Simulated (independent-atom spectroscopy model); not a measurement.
**Neutron scattering length density of NiI₂**

Material: NiI₂, density 6.036 g/cm³ (from a cell in the Crystallography Open Database). Computed from tabulated neutron scattering lengths and cross sections; absorption goes as the wavelength, and magnetic scattering is left out.

Input settings:

```yaml
task: "neutron"
elements: ["Ni", "I"]
counts: [1, 2]
density: 6.036   # g/cm^3
wavelength: 10.0   # A
hydrogen: "none present"
```

Wavelength 10 Å.

```
Scattering length density                                : 2.43 × 10⁻⁶ Å⁻²
Critical q                                               : 0.0110 Å⁻¹
Absorption coefficient                                   : 1.09 cm⁻¹
Incoherent coefficient                                   : 0.0677 cm⁻¹
N × coherent cross section (no crystal structure)        : 0.236 cm⁻¹
1/e length, absorption and incoherent                    : 8.67 mm
X-ray scattering length density at Cu Kα (rₑNΣf₁, Henke) : 42.8 × 10⁻⁶ Å⁻²
```
